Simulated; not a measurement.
The relaxed structure here is a generated cell of TePb: the first start was made by placing the elements on the sites of a structure type, and the end was not matched to a known phase here, so it may be hypothetical. Known forms of TePb include space group No. 225.

The end point of a relaxation of TePb. These are PBE (plane waves to 420 eV, PAW, scalar-relativistic) values and carry that method's errors.

```xyz
2
Lattice="4.4543 0.0000 0.0000 -2.2272 3.8576 0.0000 0.0000 0.0000 4.1892" Properties=species:S:1:pos:R:3 pbc="T T T"
Pb     0.0000     0.0000     0.0000
Te     2.2272     1.2859     2.0946
```

Q: Determine the symmetry and give the standard cell with its independent sites.

A: Space group P-6m2 (No. 187); a = b = 4.454 Å, c = 4.189 Å, α = β = 90.00°, γ = 120.00°

```csv
atom,site,symmetry,x,y,z
Pb,1a,-6m2,0.0000,0.0000,0.0000
Te,1f,-6m2,0.6667,0.3333,0.5000
```

This is the AFLOW prototype AB_hP2_187_d_a (B_h, as in WC).

Q: Give the shortest distances between elements (the closest pairs, up to four, under 3.6 Å).

A: Pb–Te 3.32 Å.

```json
{
 "volume_per_atom": "35.99 Å³",
 "band_gap": "zero (metallic)",
 "Density of states at the Fermi level": "about 0.26 states/eV/atom (0.05 eV Fermi–Dirac broadening, 12×12×11 k-mesh)"
}
```

No spin polarisation in the result.

The run could not lose the symmetry of its start, so the end can be a saddle point.

All atoms sit on sites fixed by symmetry, so only the cell could relax.
